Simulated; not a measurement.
With the unnamed program at the PBE level (PAW), Au2S in the cubic phase (Pn-3m; S on 2a, Au on 4b) relaxes to a = 5.328 Å. S has 4 nearest neighbours from 2.31 Å (tetrahedral); Au has 2 nearest neighbours from 2.31 Å (linear). Against the elements it lies at -0.095 eV/atom, with no fitted shifts.

It is gapped at this level: 1.97 eV (direct). The valence maximum lies at Γ and the conduction minimum at Γ. Electrons at the band edge weigh 0.46 mₑ (isotropic).

An equation-of-state fit gives a bulk modulus of 68.4 GPa.

The workflow started from an entry of the Crystallography Open Database (COD). Whether it is the stable phase at ambient conditions was not checked. Symmetry was held in the PBE relaxation; its stability against distortions is not shown here. The volume moved by 20 % from the start of the relaxation. The references are the lowest solids computed at this level, not always the standard phases. Spin–orbit coupling is left out wherever it is not named.

Potentials: the later of the program's two PAW sets.
